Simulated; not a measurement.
**rocksalt-structured RaS**

Level of theory: DFT, HSE06, scalar-relativistic, no spin polarisation; plane waves to 600 eV with PAW datasets, Γ-centred 4×4×4 mesh, 0.05 eV Gaussian smearing. The datasets are the program's generated set soft_2.

```xyz
2
Lattice="0.0000 3.2999 3.2999 3.2999 0.0000 3.2999 3.2999 3.2999 0.0000" Properties=species:S:1:pos:R:3 pbc="T T T"
Ra    3.2999    3.2999    3.2999
S     0.0000    0.0000    0.0000
```

The start was a prototype's sites filled with these elements, not a measured cell.

The volume is at zero pressure for this level.

The cell has space group Fm-3m (read at 0.01 Å). In it the stress is 0.00, 0.00, 0.00, 0.00, 0.00, 0.00 GPa and the largest force component 0.000 eV/Å. Each change below starts from this cell, without further relaxation. Stress is in GPa, positive in compression, in the order xx, yy, zz, yz, xz, xy; energies are counted from the cell above.

Question: What happens when atom 1 (Ra) is moved by 0.02 Å along z?

Answer: The energy changes by 0.3 meV per cell, and the force on it along the shift is -0.0343 eV/Å (−F/u = 1.72 eV/Å²). Stress: 0.00, 0.00, 0.01, 0.00, 0.00, 0.00.
| atom | Fx (eV/Å) | Fy | Fz |
| --- | --- | --- | --- |
| Ra1 | 0.000 | 0.000 | -0.034 |
| S2 | 0.000 | 0.000 | 0.034 |

Question: What stress follows from an engineering strain of 2 % in xz, atoms carried along?

Answer: 0.00, -0.01, 0.00, 0.00, -0.34, 0.00 GPa; the energy changes by 1.5 meV per cell. The gap on the mesh goes from 3.32 eV to 3.30 eV.
The change of the stress over the strain gives a clamped-atom stiffness of about 17.1 GPa for this component.

For elements this heavy, spin–orbit coupling would shift levels and gaps; it isn't included here. Pressures of hybrids are less tightly converged.

Timing: 3 timed runs behind this (HSE06 single point; inputs of 2 atoms) needed 76 s to 8.3 min of wall time each, on 4 threads (processor not recorded). The program was a development build.
